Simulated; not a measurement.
In plane-wave PAW r²SCAN, MgGa$_{2}$O$_{4}$ in the spinel structure (Fd-3m) relaxes to a = 8.340 Å. Ga has 6 nearest neighbours from 2.00 Å (octahedral); Mg has 4 nearest neighbours from 1.97 Å (tetrahedral). Against the elements it lies at -227 kJ/mol of atoms, with no fitted shifts.

It is gapped at this level: 4.10 eV (direct). The valence maximum lies at Γ and the conduction minimum at Γ. HSE06 on the same cell gives 5.14 eV. Gap from r²SCAN with spin–orbit coupling: 4.10 eV. Electrons at the band edge weigh 0.30 mₑ (isotropic).

The bulk modulus is 186 GPa. The relaxed-ion elastic constants in GPa are C11 = 253, C12 = 152, C44 = 122. The elastic constants imply a Debye temperature near 617 K. Perturbation theory gives ε∞ = 3.43. Letting the ions move raises it to ε0 = 9.60. Born charges are Ga +2.98, Mg +2.12, O -2.02 e. Without the LO–TO term the highest mode at Γ lies at 87.1 meV. Bader charges are Ga +1.99, Mg +1.75, O -1.43 e.

The cell was relaxed with r²SCAN under the symmetry of its start. The references are the lowest solids computed at this level, not always the standard phases (solids in place of the gases). Scalar-relativistic: spin–orbit coupling is off unless named, which matters more the heavier the elements.

Potentials: the later of the program's two PAW sets.
